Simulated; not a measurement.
Computed with an electronic-structure code (plane waves, PAW, 600 eV cutoff): LDA, scalar-relativistic, no spin polarisation, 10×10×6 k-mesh, Gaussian smearing of 0.05 eV; PAW files: the program's generated set soft_2.

A crystal of composition XN, relaxed at this level of theory, gives this pattern between 10° and 80°.

Cu Kα1 powder pattern (kinematic, no thermal factors).
2θ (°) (relative intensity): 27.29 (32), 27.63 (100), 39.22 (92), 48.86 (26), 56.30 (6), 56.87 (28), 57.06 (14), 63.84 (21), 64.37 (22), 77.72 (14), 78.36 (12)

Task: Which lattice and cell does the pattern come from?

Result: Hexagonal, space group P6_3/mmc (No. 194), a = 3.725 Å, b = 3.725 Å, c = 6.531 Å, α = 90.00°, β = 90.00°, γ = 120.00°. The line positions fix the lattice at most, not the space group, and lines under 1 % of the strongest aren't listed; this is the group of the computed cell.

The calculation on XN, where X is one element, gave:

```
Band gap                                              : zero (metallic)
Density of states at the Fermi level                  : about 0.07 states/(eV·atom) (so small a value isn't resolved on this mesh)
f electrons (orthogonalised atomic orbitals)          : X 0.66
Formation energy from the elements (0 K, uncorrected) : -1.10 eV/atom
Bulk modulus (Birch–Murnaghan)                        : 110 GPa
Pressure derivative B0′                               : 3.9
```

Sites: X on 2a, N on 2c.

Task: Which element is X?
A. Ac
B. Th
C. Ra
D. Pa

Result: A. X is Ac, so the compound is AcN.

The start was a prototype's sites filled with these elements, not a measured cell.

These numbers lack spin–orbit coupling.

Wall times with 4 atoms in the input, where recorded: LDA single point, 24 s; LDA fixed-volume relaxation (4 runs), 29 to 31 s each. They ran on 4 threads (processor not recorded). The times give a sense of scale, and aren't a controlled comparison. The program was a development build.
